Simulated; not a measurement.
## PaGe (space group Fm-3m, from a cell of ThGe)

The computed numbers are results of r²SCAN, scalar-relativistic (collinear spin) in a plane-wave PAW code at 500 eV, 10×10×10 k-mesh, Gaussian smearing of 0.05 eV; PAW files: the program's generated set soft_2.

```cif
data_structure
_symmetry_space_group_name_H-M 'P 1'
_symmetry_Int_Tables_number 1
_cell_length_a 4.1271
_cell_length_b 4.1271
_cell_length_c 4.1271
_cell_angle_alpha 60.000
_cell_angle_beta 60.000
_cell_angle_gamma 60.000
_cell_volume 49.71
loop_
_atom_site_label
_atom_site_type_symbol
_atom_site_fract_x
_atom_site_fract_y
_atom_site_fract_z
_atom_site_occupancy
Pa1 Pa 0.50000 0.50000 0.50000 1
Ge1 Ge 0.00000 0.00000 0.00000 1
```

This is a trial structure made by placing the elements on a prototype's sites, so it needn't be the stable form.

Magnetic state: non-magnetic, site spin moments none.

The cell above was scaled in volume, its shape and atoms being fixed by the lattice's symmetry. Energies are counted from the cell above.

```json
{"V (Å³/atom)": "23.86", "ΔE (meV/atom)": "14.9", "P (GPa)": "5.0", "largest moment (μB)": "0.00"}
{"V (Å³/atom)": "24.36", "ΔE (meV/atom)": "3.6", "P (GPa)": "2.4", "largest moment (μB)": "0.00"}
{"V (Å³/atom)": "24.85", "ΔE (meV/atom)": "0.0", "P (GPa)": "0.0", "largest moment (μB)": "0.00"}
{"V (Å³/atom)": "25.35", "ΔE (meV/atom)": "?", "P (GPa)": "?", "largest moment (μB)": "?"}
{"V (Å³/atom)": "25.85", "ΔE (meV/atom)": "12.9", "P (GPa)": "-3.8", "largest moment (μB)": "0.21"}
{"V (Å³/atom)": "26.59", "ΔE (meV/atom)": "35.8", "P (GPa)": "-5.9", "largest moment (μB)": "0.39"}
```

Task: Fill in the withheld row.

Result: ΔE (meV/atom): 3.4, P (GPa): -2.1, largest moment (μB): 0.00.

Task: Can a bulk modulus be trusted from these points?

Result: No. The site moments jump between neighbouring points, so the points belong to different magnetic states and not to one curve.

The magnetic state changes along the curve.

Spin–orbit coupling, which matters for such heavy elements, is left out. The run wasn't fully tested for a lower electronic state. The run is a metal.

Run times: 6 of the runs behind this (inputs of 2 atoms) took 31 to 52 s of wall time each (median 36 s), on 2 threads of Arm Neoverse N1. Launch command: `dft run input.yaml --threads 2 --pin off --max-ram 3072MiB --backend cpu --events-out ev --progress --plain --runs-dir out`. The hosts were shared with other jobs. The program was a development build.
